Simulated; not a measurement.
# Relaxing Ca₂Si

Method: DFT PBE, scalar-relativistic, plane waves, PAW. Run with 420 eV cutoff, 8×8×6 k-mesh, Gaussian smearing of 0.02 eV, no spin polarisation.

What was changed: uniaxial strain along c, with a, b and atoms relaxed: -3.0 %.

Input:

```yaml
crystal:
  lattice:
    - [3.6095269185, 3.6095269185, 0.0]
    - [-3.6095269185, 3.6095269185, 0.0]
    - [0.0, 0.0, 6.9503545627]
  atoms:
    - { symbol: Ca, position: [0.5, 0.0, 0.75] }
    - { symbol: Ca, position: [0.0, 0.5, 0.75] }
    - { symbol: Ca, position: [0.0, 0.5, 0.25] }
    - { symbol: Ca, position: [0.5, 0.0, 0.25] }
    - { symbol: Si, position: [0.0, 0.0, 0.0] }
    - { symbol: Si, position: [0.5, 0.5, 0.5] }
basis:
  ecutwfc: 420
kpoints:
  mp_grid: { grid: [8, 8, 6] }
hamiltonian:
  xc: pbe
scf:
  occupations: { method: gaussian, width: 0.02 }
output:
  forces: true
  stress: true
  eigenvalues: true
relax:
  adjacent_minimum: "off"
  f_tol: 0.008
  max_steps: 40
  cell: { stress_tol: 0.05, fix: [c, angles] }
```

F is the free energy. Steps run on the plane waves of an earlier cell, but the last one, and at times one on the way, on a freshly chosen basis, so a repeated geometry can differ a little in energy. The held parts of the cell keep their stress, so P needn't end at zero.

Steps:

```tsv
step	F − F(1) (eV)	largest force component (eV/Å)	V (Å³/atom)	P (GPa)
1	0.0000	0.000	30.185	0.58
2	-0.0010	0.000	29.981	0.85
3	-0.0010	0.000	30.014	0.81
4	-0.0009	0.000	30.014	0.81
```

Relaxed structure:

```cif
data_structure
_symmetry_space_group_name_H-M 'P 1'
_symmetry_Int_Tables_number 1
_cell_length_a 5.0902
_cell_length_b 5.0902
_cell_length_c 6.9504
_cell_angle_alpha 90.000
_cell_angle_beta 90.000
_cell_angle_gamma 90.000
_cell_volume 180.08
loop_
_atom_site_label
_atom_site_type_symbol
_atom_site_fract_x
_atom_site_fract_y
_atom_site_fract_z
_atom_site_occupancy
Ca1 Ca 0.50000 0.00000 0.75000 1
Ca2 Ca 0.00000 0.50000 0.75000 1
Ca3 Ca 0.00000 0.50000 0.25000 1
Ca4 Ca 0.50000 0.00000 0.25000 1
Si1 Si 0.00000 0.00000 0.00000 1
Si2 Si 0.50000 0.50000 0.50000 1
```

Symmetry: I4/mmm, No. 139, tetragonal system. Conventional cell: a = 5.090 Å, b = 5.090 Å, c = 6.950 Å, α = 90.00°, β = 90.00°, γ = 90.00°. Around Ca (site symmetry -4m2) lie 4 Si at 3.08 Å and 2 Ca at 3.48 Å. Si (site symmetry 4/mmm) has 8 Ca at 3.08 Å as nearest neighbours.

The run converged. The run took of the order of 70 core-seconds.